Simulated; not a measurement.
Input:

Input:
```yaml
crystal:
  lattice:
    - [0.0, 4.8913005317, 4.8913005317]
    - [4.8913005317, 0.0, 4.8913005317]
    - [4.8913005317, 4.8913005317, 0.0]
  atoms:
    - { symbol: Cu, position: [0.75, 0.75, 0.75] }
    - { symbol: Cu, position: [0.5, 0.5, 0.5] }
    - { symbol: Ir, position: [0.125, 0.125, 0.625] }
    - { symbol: Ir, position: [0.125, 0.625, 0.125] }
    - { symbol: Ir, position: [0.125, 0.125, 0.125] }
    - { symbol: Ir, position: [0.625, 0.125, 0.125] }
    - { symbol: S, position: [0.8847375125, 0.3457874626, 0.8847375125] }
    - { symbol: S, position: [0.3652624875, 0.3652624875, 0.3652624875] }
    - { symbol: S, position: [0.3457874626, 0.8847375125, 0.8847375125] }
    - { symbol: S, position: [0.3652624875, 0.3652624875, 0.9042125374] }
    - { symbol: S, position: [0.8847375125, 0.8847375125, 0.3457874626] }
    - { symbol: S, position: [0.9042125374, 0.3652624875, 0.3652624875] }
    - { symbol: S, position: [0.8847375125, 0.8847375125, 0.8847375125] }
    - { symbol: S, position: [0.3652624875, 0.9042125374, 0.3652624875] }
kpoints:
  mp_grid: { grid: [7, 7, 7] }
basis: { xc_grid: 2 }
hamiltonian:
  xc: pbesol
  pseudopotentials: { kind: paw }
scf:
  occupations: { method: gaussian, width: 0.05 }
relax:
  f_tol: 0.002
  max_steps: 60
  cell: { stress_tol: 0.015 }
output: { eigenvalues: true }
```

Output (shortened):

```
Pseudopotential: Cu, paw, valence charge 19
Pseudopotential: Ir, paw, valence charge 17
Pseudopotential: S, paw, valence charge 6
Functional definition: PBEsol
Crystal: 14 atoms, lattice volume = 234.047 Å³
Basis set: ecut = 420 eV, 4621 PW (Γ), exchange–correlation on 96×96×96 points (8 copies of the dense FFT grid, shifted against one another)
Bands: 93, of which v1, the nominal top of the filled ones, is band 77 counted from 1 (76 counted from 0)
Symmetry: 48 space group operations
Space group: Fd-3m (ITA 227), of the structure as read, at distance tolerance 6.2e-5 Å
k-points: 20 of 343
SCF iter   1: F=—  HF=-67458.974929 eV  |F-HF|=—  |Δ(HF+E_count)|=         —  Δρ=1.00e-2  dr2=2.22e-1  ethr=1.77e-3  ⟨swp⟩=5.8  Hψ=6969  notcnv=0  defer=18
preconditioner: auto → LDOS
SCF iter   2: F=—  HF=-67458.967031 eV  |F-HF|=—  |Δ(HF+E_count)|=   7.90e-3  Δρ=8.89e-3  dr2=9.64e-2  ethr=1.44e-4  ⟨swp⟩=2.0  Hψ=3857  notcnv=0  defer=143
SCF iter   3: F=—  HF=-67458.944845 eV  |F-HF|=—  |Δ(HF+E_count)|=   2.22e-2  Δρ=5.19e-3  dr2=4.00e-2  ethr=6.26e-5  ⟨swp⟩=2.0  Hψ=3434  notcnv=0  defer=143
SCF iter   4: F=—  HF=-67458.939319 eV  |F-HF|=—  |Δ(HF+E_count)|=   5.53e-3  Δρ=2.51e-3  dr2=9.93e-3  ethr=2.60e-5  ⟨swp⟩=2.0  Hψ=2022  notcnv=0  defer=143
SCF iter   5: F=—  HF=-67458.937877 eV  |F-HF|=—  |Δ(HF+E_count)|=   1.44e-3  Δρ=8.14e-4  dr2=1.12e-3  ethr=6.45e-6  ⟨swp⟩=2.0  Hψ=1988  notcnv=0  defer=143
SCF iter   6: F=—  HF=-67458.937733 eV  |F-HF|=—  |Δ(HF+E_count)|=   1.44e-4  Δρ=1.56e-4  dr2=4.71e-5  ethr=7.25e-7  ⟨swp⟩=2.0  Hψ=2189  notcnv=0  defer=143
SCF iter   7: F=—  HF=-67458.937570 eV  |F-HF|=—  |Δ(HF+E_count)|=   1.63e-4  Δρ=2.75e-5  dr2=1.16e-6  ethr=3.06e-8  ⟨swp⟩=2.0  Hψ=2191  notcnv=0  defer=143
SCF iter   8: F=-67458.937570 eV  HF=-67458.937570 eV  |F-HF|=4.17e-8  |Δ(HF+E_count)|=   4.40e-8  Δρ=8.30e-6  dr2=7.18e-8  ethr=6.49e-11  ⟨swp⟩=8.8  Hψ=9001  notcnv=0
SCF 1 converged in 8 iterations: F = -67458.937570 eV  dr2 = 7.18e-8
relax step   1: F+E_penalty+E_count = -67458.93757009 eV  Δ(F+E_penalty+E_count) = +0.000e0 eV  max|allowed force component| = 4.240e-3 eV/Å  Δτ_max = 0.0000 Å  P = -0.024 GPa  Ω = 234.047 Å³  (8 SCF iters, dr2 threshold 1.00e-7 eV, accepted)
Crystal: 14 atoms, lattice volume = 234.005 Å³
iter 1 solved again at ethr=8.81e-9 eV; its pass at ethr=3.10e-3 eV (dr2=1.36e-5 eV) is discarded
SCF iter   1: F=—  HF=-67458.937747 eV  |F-HF|=—  |Δ(HF+E_count)|=         —  Δρ=8.56e-5  dr2=1.31e-5  ethr=8.81e-9  ⟨swp⟩=1.8  Hψ=5588  notcnv=0
preconditioner: auto → LDOS
SCF iter   2: F=—  HF=-67458.937598 eV  |F-HF|=—  |Δ(HF+E_count)|=   1.49e-4  Δρ=2.63e-5  dr2=1.15e-6  ethr=8.47e-9  ⟨swp⟩=2.0  Hψ=2490  notcnv=0
SCF iter   3: F=—  HF=-67458.937598 eV  |F-HF|=—  |Δ(HF+E_count)|=   2.19e-7  Δρ=5.30e-5  dr2=4.25e-6  ethr=7.49e-10  ⟨swp⟩=2.0  Hψ=3407  notcnv=0
SCF iter   4: F=—  HF=-67458.937597 eV  |F-HF|=—  |Δ(HF+E_count)|=   6.98e-7  Δρ=5.63e-6  dr2=1.09e-7  ethr=7.49e-10  ⟨swp⟩=2.0  Hψ=3404  notcnv=0
SCF iter   5: F=—  HF=-67458.937597 eV  |F-HF|=—  |Δ(HF+E_count)|=   1.99e-8  Δρ=1.59e-6  dr2=1.20e-8  ethr=7.11e-11  ⟨swp⟩=2.0  Hψ=2912  notcnv=0
SCF iter   6: F=-67458.937597 eV  HF=-67458.937597 eV  |F-HF|=1.75e-10  |Δ(HF+E_count)|=   2.65e-9  Δρ=4.62e-7  dr2=3.06e-10  ethr=1.00e-12  ⟨swp⟩=3.0  Hψ=6661  notcnv=0
SCF 2 converged in 6 iterations: F = -67458.937597 eV  dr2 = 3.06e-10
relax step   2: F+E_penalty+E_count = -67458.93759747 eV  Δ(F+E_penalty+E_count) = -2.738e-5 eV  max|allowed force component| = 1.854e-3 eV/Å  Δτ_max = 0.0003 Å  P = -0.013 GPa  Ω = 234.005 Å³  energy of the carried Pulay correction = +9.562e-6 eV  (6 SCF …
Crystal: 14 atoms, lattice volume = 234.005 Å³
iter 1 solved again at ethr=1.09e-7 eV; its pass at ethr=3.10e-3 eV (dr2=1.68e-4 eV) is discarded
SCF iter   1: F=—  HF=-67458.937751 eV  |F-HF|=—  |Δ(HF+E_count)|=         —  Δρ=8.18e-7  dr2=1.33e-9  ethr=1.09e-7  ⟨swp⟩=3.0  Hψ=12266  notcnv=0
preconditioner: auto → LDOS
SCF iter   2: F=—  HF=-67458.937597 eV  |F-HF|=—  |Δ(HF+E_count)|=   1.53e-4  Δρ=8.47e-7  dr2=1.94e-9  ethr=1.00e-12  ⟨swp⟩=4.0  Hψ=4865  notcnv=0
SCF iter   3: F=—  HF=-67458.937597 eV  |F-HF|=—  |Δ(HF+E_count)|=  5.24e-10  Δρ=4.00e-7  dr2=2.36e-10  ethr=1.00e-12  ⟨swp⟩=2.0  Hψ=2764  notcnv=0
SCF iter   4: F=—  HF=-67458.937597 eV  |F-HF|=—  |Δ(HF+E_count)|=  1.46e-11  Δρ=2.13e-7  dr2=8.59e-11  ethr=1.00e-12  ⟨swp⟩=1.0  Hψ=1860  notcnv=0
SCF iter   5: F=—  HF=-67458.937597 eV  |F-HF|=—  |Δ(HF+E_count)|=    0.00e0  Δρ=1.58e-7  dr2=4.53e-11  ethr=1.00e-12  ⟨swp⟩=1.0  Hψ=1860  notcnv=0
SCF iter   6: F=—  HF=-67458.937597 eV  |F-HF|=—  |Δ(HF+E_count)|=    0.00e0  Δρ=1.21e-7  dr2=2.76e-11  ethr=1.00e-12  ⟨swp⟩=1.0  Hψ=1860  notcnv=0
SCF iter   7: F=-67458.937597 eV  HF=-67458.937597 eV  |F-HF|=1.46e-11  |Δ(HF+E_count)|=  2.91e-11  Δρ=8.00e-8  dr2=1.22e-11  ethr=1.00e-12  ⟨swp⟩=4.0  Hψ=6868  notcnv=0
SCF 3 converged in 7 iterations: F = -67458.937597 eV  dr2 = 1.22e-11
relax step   3: F+E_penalty+E_count = -67458.93759747 eV  Δ(F+E_penalty+E_count) = -2.619e-10 eV  max|allowed force component| = 1.853e-3 eV/Å  Δτ_max = 0.0000 Å  P = -0.013 GPa  Ω = 234.005 Å³  stress off target by 1.30e-2 GPa  SCF on the basis re-selected …
basis re-selected at this cell: Δ(F+E_penalty+E_count) = -2.619e-10 eV, ΔP =  0.000 GPa vs the last step
the relaxation is at rest under the 48 symmetry operations that the run kept from its start: a minimum is not shown …
SCF converged after 7 iterations
Stability not checked: this state was not tested for a lower state beside it, because too few of the mixer's solves of this state at the end of the SCF gave a …
Free energy (F): -67458.937597 eV
Harris-Foulkes:  -67458.937597 eV  (|F-HF|=1.46e-11)
Internal energy: -67458.929937 eV  (E = F + TS)
E sigma→0 (E₀):  -67458.933767 eV
Entropy (-TS):   -0.007660 eV (-0.547 meV/atom)
Fermi energy:    11.961697 eV
--- Per-component energies (eV) ---
  E_band       = -1878.479293
  E_kinetic    = 3962.953174
  E_local      = -19464.257478  (includes V_loc(G=0)·N_el)
  E_nonlocal   = 1321.540228
  E_hartree    = 8160.141732
  E_xc         = -2015.355645
  E_vxc        = -2132.068157  (∫ρ·V_xc dr)
  E_paw        = -44287.066499  (= ΣΔE_a)
  E_vpaw       = -1886.931413  (= ΣTr[D̂ρ^β])
  E_aug_tail   = 0.000709  (compensation charges beyond the density's cutoff)
  E_ewald      = -15138.855295
  E_core_change = 1.969138  (= ΣΔE_core)
  E_smearing   = -0.007660  (= −TS)
  E_closure    = 0.000000  (closes the sum)
  Σ components = -67458.937597   (vs F -67458.937597, Δ=0.00e0)
  [band-id]    e_kinetic+e_local+e_nonlocal+2·e_hartree+e_vxc+e_vpaw+e_augmentation_tail = -1878.479474   (vs E_band -1878.479293, Δ=-1.81e-4)
--- Forces (eV/Å), atoms counted from 1 ---
  atom   1  Cu     0.00000000     0.00000000     0.00000000
  atom   2  Cu     0.00000000     0.00000000     0.00000000
  atom   3  Ir     0.00000000     0.00000000     0.00000000
  atom   4  Ir     0.00000000     0.00000000     0.00000000
  atom   5  Ir     0.00000000     0.00000000     0.00000000
  atom   6  Ir     0.00000000     0.00000000     0.00000000
  atom   7  S      0.00185336    -0.00185336     0.00185336
  atom   8  S      0.00185336     0.00185336     0.00185336
  atom   9  S     -0.00185336     0.00185336     0.00185336
  atom  10  S     -0.00185336    -0.00185336     0.00185336
  atom  11  S      0.00185336     0.00185336    -0.00185336
  atom  12  S      0.00185336    -0.00185336    -0.00185336
  atom  13  S     -0.00185336    -0.00185336    -0.00185336
  atom  14  S     -0.00185336     0.00185336    -0.00185336
  max |Σ_I F_I| component: 1.19e-17 eV/Å
--- Stress (GPa, compression-positive) ---
       -0.013013       0.000000       0.000000
        0.000000      -0.013013       0.000000
        0.000000       0.000000      -0.013013
  P = ⅓ Tr σ = -0.0130 GPa (-0.130 kbar)
--- Band table (eV; the first three rows and the last of 20) ---
  k-point 0: bands = ["-99.9895", "-99.9895", "-80.0953", "-80.0942", "-80.0942", "-80.0942", "-57.5222", "-57.5222", "-57.5222", "-57.5222", "-57.5222", "-57.5222", "-37.0351", "-37.0351", "-37.0351", "-37.0327", "-37.0327", "-37.0165", "-37.0165", …
  k-point 1: bands = ["-99.9895", "-99.9894", "-80.0953", "-80.0942", "-80.0942", "-80.0942", "-57.5222", "-57.5222", "-57.5222", "-57.5222", "-57.5222", "-57.5222", "-37.0348", "-37.0345", "-37.0345", "-37.0323", "-37.0323", "-37.0172", "-37.0172", …
  k-point 2: bands = ["-99.9895", "-99.9895", "-80.0952", "-80.0943", "-80.0942", "-80.0942", "-57.5222", "-57.5222", "-57.5222", "-57.5222", "-57.5222", "-57.5222", "-37.0343", "-37.0339", "-37.0339", "-37.0305", "-37.0305", "-37.0194", "-37.0194", …
  k-point 19: bands = ["-99.9894", "-99.9894", "-80.0948", "-80.0947", "-80.0942", "-80.0942", "-57.5222", "-57.5222", "-57.5222", "-57.5222", "-57.5222", "-57.5222", "-37.0333", "-37.0330", "-37.0301", "-37.0285", "-37.0261", "-37.0242", "-37.0217", …
--- Relaxed structure (2 steps of the walk, 2 accepted, 1 SCFs on fresh bases) ---
  F+E_penalty+E_count = -67458.93759747 eV   max|allowed force component| = 1.853e-3 eV/Å   (the final SCF, on the basis selected at the relaxed cell)
  cell:  # Å, volume = 234.0046 Å³
    - [0.0, 4.891005348811086, 4.891005348811086]
    - [4.891005348811086, 0.0, 4.891005348811086]
    - [4.891005348811086, 4.891005348811086, 0.0]
  atoms:
    - { symbol: Cu, position: [0.7499999999999999, 0.7499999999999999, 0.7499999999999999] }
    - { symbol: Cu, position: [0.5, 0.5, 0.5] }
    - { symbol: Ir, position: [0.125, 0.125, 0.625] }
    - { symbol: Ir, position: [0.125, 0.625, 0.125] }
    - { symbol: Ir, position: [0.125, 0.125, 0.125] }
    - { symbol: Ir, position: [0.625, 0.125, 0.125] }
    - { symbol: S, position: [0.8847194435008355, 0.3458416694974936, 0.8847194435008354] }
    - { symbol: S, position: [0.3652805564991645, 0.3652805564991645, 0.3652805564991645] }
    - { symbol: S, position: [0.3458416694974936, 0.8847194435008355, 0.8847194435008354] }
    - { symbol: S, position: [0.3652805564991645, 0.3652805564991645, 0.9041583305025063] }
    - { symbol: S, position: [0.8847194435008355, 0.8847194435008355, 0.3458416694974936] }
    - { symbol: S, position: [0.9041583305025063, 0.3652805564991645, 0.3652805564991646] }
    - { symbol: S, position: [0.8847194435008355, 0.8847194435008355, 0.8847194435008355] }
    - { symbol: S, position: [0.3652805564991645, 0.9041583305025063, 0.3652805564991646] }
```

Cost: about 50 core-seconds (a rough figure) on shared cores.

The first step of the workflow began from a Materials Project structure, measured or hypothetical; the Crystallography Open Database files this formula in space group No. 227, but the cells were not matched. Its standing as an ambient phase is unchecked. The PBEsol relaxation kept the symmetry of its start; its stability against distortions is not shown here. No spin polarisation was allowed. Spin–orbit coupling is left out wherever it is not named.

Potentials: the later of the program's two PAW sets.

The program is a plane-wave DFT code.
